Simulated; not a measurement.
SiC₃ in space group P-4m2 (No. 115; C on 1a, C on 2g, Si on 1c), plane-wave PAW PBE. The conduction-band minimum lies on the M–Γ line, 16 % of the way from M, with 4 equivalent valleys. Second derivatives d²E/dk² of the lowest band at one valley (eV·Å²), along Cartesian directions:

```tsv
direction	d²E/dk²
[100]	14.42
[010]	14.42
[001]	18.92
[110]	11.63
[101]	16.67
[011]	16.67
```

Question: Find the principal effective masses, the density-of-states mass and the conductivity mass.

Answer: Off-diagonal terms follow from H_xy = H[110] − (H_xx + H_yy)/2, and m*/mₑ = 7.620 eV·Å² over each eigenvalue: 0.40, 0.44, 0.66. One valley's DOS mass (m₁m₂m₃)^(1/3) = 0.49, conductivity mass 3/(Σ 1/mᵢ) = 0.48 mₑ.

Question: What effective density of states Nc follows at 300 K for parabolic valleys?

Answer: Nc = 2.509e19 × 4 × (0.49)^(3/2) ≈ 3.4e19 cm⁻³.

The start of the workflow was typed in or built on a structure type; neither database checked (COD, Materials Project) lists it. Whether it is the stable phase at ambient conditions was not checked. The cell was relaxed with PBE under the symmetry of its start; whether a distortion lowers the energy is not shown. Its formation energy is positive at this level, so the cell may be metastable or incomplete.

Potentials: the earlier of the program's two PAW sets.

Edges and masses are those of Kohn–Sham bands, whose gap is no quasiparticle gap.
